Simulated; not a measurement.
Given:

BeS:
```cif
data_BeS
_chemical_formula_sum 'Be1 S1'
_space_group_name_H-M_alt 'P 1'
_space_group_IT_number 1
_cell_length_a 3.43148
_cell_length_b 3.43148
_cell_length_c 3.43148
_cell_angle_alpha 60.000
_cell_angle_beta 60.000
_cell_angle_gamma 60.000
loop_
_space_group_symop_operation_xyz
  'x, y, z'
loop_
_atom_site_label
_atom_site_type_symbol
_atom_site_fract_x
_atom_site_fract_y
_atom_site_fract_z
_atom_site_occupancy
Be1 Be 0.50000 0.50000 0.50000 1
S1 S 0.25000 0.25000 0.25000 1
```

This is the HSE06-relaxed structure.

All from plane-wave PAW HSE06, unless another level is named. Estimate the Bader charges.

Be +1.65, S -1.65 e.

Space group F-43m (zinc blende). The cell was relaxed with HSE06 under the symmetry of its start. That start came from a PBEsol relaxation of a rhombohedral α-GeTe-type cell; the volume moved by 27 % over the two relaxations, nearly all of it in the PBEsol one.

Potentials: the later of the program's two PAW sets.
